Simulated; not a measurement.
Zn2SeS:
Space group R3m, hexagonal axes (No. 160); a = b = 3.8843 Å, c = 19.0513 Å, α = β = 90.00°, γ = 120.00°

| atom | site | symmetry | x | y | z |
|---|---|---|---|---|---|
| Zn | 3a | 3m | 0.0000 | 0.0000 | 0.0039 |
| Zn | 3a | 3m | 0.0000 | 0.0000 | 0.4963 |
| Se | 3a | 3m | 0.0000 | 0.0000 | 0.6243 |
| S | 3a | 3m | 0.0000 | 0.0000 | 0.1255 |
(The calculation used a cell of 4 atoms; values per cell refer to that cell.)

Relaxed at zero pressure with PBEsol in a plane-wave PAW code.

Task: The volume is lowered by 6 % and shape and atoms relax at that volume. What pressure results, and how do the axes share the change?

Result: 5.1 GPa; a -2.1 %, b -2.1 %, c -2.0 %; the energy rises by 19 meV/atom.

Task: The gap sampled on the k-mesh is 1.42 eV before. And after?

Result: 1.66 eV.

Task: Give the new structure.

Result: 
Space group R3m, hexagonal axes (No. 160); a = b = 3.804 Å, c = 18.669 Å, α = β = 90.00°, γ = 120.00°

```
atom  site  symmetry       x       y       z
----  ----  --------  ------  ------  ------
Zn      3a        3m  0.0000  0.0000  0.0042
Zn      3a        3m  0.0000  0.0000  0.4960
Se      3a        3m  0.0000  0.0000  0.6240
S       3a        3m  0.0000  0.0000  0.1257
```

The phase is kept; no other phase was compared at this pressure.

The workflow started from a Materials Project entry (that database holds measured and hypothetical structures alike); the Crystallography Open Database copy checked does not list it. Its standing as an ambient phase is unchecked. The cell was relaxed with PBEsol under the symmetry of its start; of distortions, only those at the zone centre were tested. Scalar-relativistic: spin–orbit coupling is off unless named, which matters more the heavier the elements.

Potentials: the later of the program's two PAW sets.
